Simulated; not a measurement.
The relaxed structure here is a generated cell of Pt: the first start was made by placing the elements on the sites of a structure type, and the end was not matched to a known phase here, so it may be hypothetical. Known forms of Pt include space group No. 225.

A relaxed structure of Pt. Computed with PBE (plane waves to 420 eV, PAW, scalar-relativistic).

```
CELL_PARAMETERS angstrom
      1.37096     0.79152     4.99194
     -1.37096     0.79152     4.99194
      0.00000    -1.58305     4.99194
ATOMIC_POSITIONS crystal
  Pt 0.08734 0.08734 0.08734
  Pt 0.91266 0.91266 0.91266
```

Question: Find the space group and the Wyckoff positions (tolerance 0.01 Å).

Answer: Space group R-3m, hexagonal axes (No. 166); a = b = 2.7419 Å, c = 14.9758 Å, α = β = 90.00°, γ = 120.00°

| atom | site | symmetry | x | y | z |
|---|---|---|---|---|---|
| Pt | 6c | 3m | 0.0000 | 0.0000 | 0.0873 |

Question: Give the shortest distances between elements (the closest pairs, up to four, under 3.6 Å).

Answer: Pt–Pt 2.62 Å.

| Quantity | Result |
|---|---|
| Volume per atom | 16.25 Å³ |
| Band gap | no gap (metallic) |
| Density of states at the Fermi level | about 1.5 states/eV/atom (0.05 eV Fermi–Dirac broadening, 20×20×20 k-mesh) |

No spin polarisation in the result.

The run could not lose the symmetry of its start: the end is stationary, and may be a saddle point rather than a minimum.
